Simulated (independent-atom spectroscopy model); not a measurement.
# PdSO₄: photoelectron survey

Material: PdSO₄, density 3.694 g/cm³ (from a DFT-relaxed cell). Peak areas are calculated for a homogeneous solid (computed cross sections, dipole angular factors, TPP-2M paths, tabulated binding energies of the elements, no chemical shifts). The TPP-2M gap parameter is set to 0, which shortens the paths if the solid is an insulator. Listed are full shells bound by more than 14 eV, with kinetic energy above 150 eV and area above 1 % of the strongest (a doublet is listed only if both partners pass the cuts on binding and kinetic energy, and then whole if its stronger partner passes 1 %); Auger lines and the 2s levels of N, O and F are left out, and shallow levels are bands in real solids.

Conditions: photon energy 1486.7 eV, 60° between source and analyser.

```tsv
binding energy (eV)	assignment	relative intensity
50.9	Pd 4p3/2	14.3
55.7	Pd 4p1/2	7.4
87.1	Pd 4s	6.9
162.5	S 2p3/2	11.6
163.6	S 2p1/2	5.9
230.9	S 2s	15.3
335.2	Pd 3d5/2	88.8
340.5	Pd 3d3/2	61.1
532.0	O 1s	100.0
532.3	Pd 3p3/2	65.1
559.9	Pd 3p1/2	31.9
671.6	Pd 3s	22.1
```
